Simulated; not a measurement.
A starting guess for Ti:

```xyz
2
Lattice="1.5820 -2.3630 0.0000 1.5820 2.3630 0.0000 0.0000 0.0000 4.6477" Properties=species:S:1:pos:R:3 pbc="T T T"
Ti     1.5820    -1.0831     3.4858
Ti     1.5820     1.0831     1.1619
```

What pressure and largest force component does plane-wave PAW PBE find here?

-0.7 GPa and 0.32 eV/Å.

Cell and atoms are relaxed under the start's symmetry. What changes?

The volume grows by 0.1 % and the energy changes by -88 meV/atom; space group P6_3/mmc (from Cmcm). Structure at the end of this first relaxation, on a coarse k-mesh:
```xyz
2
Lattice="1.4698 -2.5454 0.0000 1.4698 2.5454 0.0000 0.0000 0.0000 4.6498" Properties=species:S:1:pos:R:3 pbc="T T T"
Ti     1.4698    -0.8484     3.4874
Ti     1.4698     0.8484     1.1625
```

The PBE relaxation kept the symmetry of its start. No spin polarisation was allowed.

Potentials: the earlier of the program's two PAW sets.
